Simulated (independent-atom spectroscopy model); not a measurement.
**X-ray reflectivity of CdTe / Pd / Ru / Al / InP**

Simulated: specular X-ray reflectivity by Parratt recursion with Névot-Croce roughness and Henke factors; no beam divergence or background; θ is the grazing angle of incidence, not 2θ. Photon energy 10000 eV; layers from the top.

```
layer  density (g/cm³)  thickness (nm)  roughness of its top (nm)
 CdTe             5.06            7.08                       0.18
   Pd            10.68            51.1                       0.74
   Ru            11.85            11.2                       0.31
   Al             2.52              11                       0.97
  InP             4.81       substrate                       0.96
```

```csv
θ (°),log₁₀ R
0.06,-0.02
0.07,-0.02
0.08,-0.02
0.09,-0.02
0.1,-0.03
0.11,-0.03
0.12,-0.03
0.13,-0.04
0.14,-0.04
0.15,-0.05
0.16,-0.05
0.17,-0.05
0.18,-0.06
0.19,-0.06
0.2,-0.07
0.21,-0.08
0.22,-0.08
0.23,-0.09
0.24,-0.10
0.25,-0.11
0.26,-0.12
0.27,-0.14
0.28,-0.16
0.29,-0.18
0.3,-0.21
0.31,-0.24
0.32,-0.28
0.33,-0.35
0.34,-0.44
0.35,-0.59
0.36,-0.86
0.37,-1.18
0.38,-1.27
0.39,-1.37
0.4,-1.75
0.41,-1.33
0.42,-1.46
0.43,-1.89
0.44,-1.44
0.45,-1.42
```

The reflectivity stays below one half from 0.33° on. Away from its ends the grid shows 2 minima deeper than 0.02 in log₁₀ R, and log₁₀ R is -1.4 at 0.45°.
